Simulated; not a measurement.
Crystals of one structure type (anti-perovskite), relaxed and computed with DFT-PBEsol with PAW potentials.

```json
[
 {"crystal": "SnMo3N", "a (Å)": "4.138", "ΔH_f (eV/atom)": "-0.19", "highest Γ mode, no LO–TO term (cm⁻¹)": "516", "B₀ by P(V) fit (GPa)": "258"},
 {"crystal": "SnRu3N", "a (Å)": "4.041", "ΔH_f (eV/atom)": "0.07", "highest Γ mode, no LO–TO term (cm⁻¹)": "345", "B₀ by P(V) fit (GPa)": "269"},
 {"crystal": "GaIr3N", "a (Å)": "4.046", "ΔH_f (eV/atom)": "0.54", "highest Γ mode, no LO–TO term (cm⁻¹)": "297", "B₀ by P(V) fit (GPa)": "272"},
 {"crystal": "SnIr3N", "a (Å)": "4.131", "ΔH_f (eV/atom)": "0.62", "highest Γ mode, no LO–TO term (cm⁻¹)": "232", "B₀ by P(V) fit (GPa)": "256"}
]
```

Typed or built starts, not in the databases checked: SnMo3N, anti-perovskite; SnRu3N, anti-perovskite; GaIr3N, anti-perovskite; SnIr3N, anti-perovskite. Began spin-polarised and lost the moments: SnMo3N, anti-perovskite; SnRu3N, anti-perovskite; GaIr3N, anti-perovskite; SnIr3N, anti-perovskite. Unstable at this level: SnMo3N, anti-perovskite; GaIr3N, anti-perovskite; SnIr3N, anti-perovskite. SnRu3N isn't stable either: its positive ΔH_f puts it above its elements. All cells were relaxed under the symmetry of their starts (and spin orders); stability against distortions was not tested throughout. Scalar-relativistic: spin–orbit coupling is off unless named, which matters more the heavier the elements.

Potentials: the earlier of the program's two PAW sets. The files were generated under PBE; for other functionals the program regenerates the frozen cores, and for LDA and PBEsol the local potential too.

Formation energies count from the lowest solids of the elements computed at the same level, not from gases.
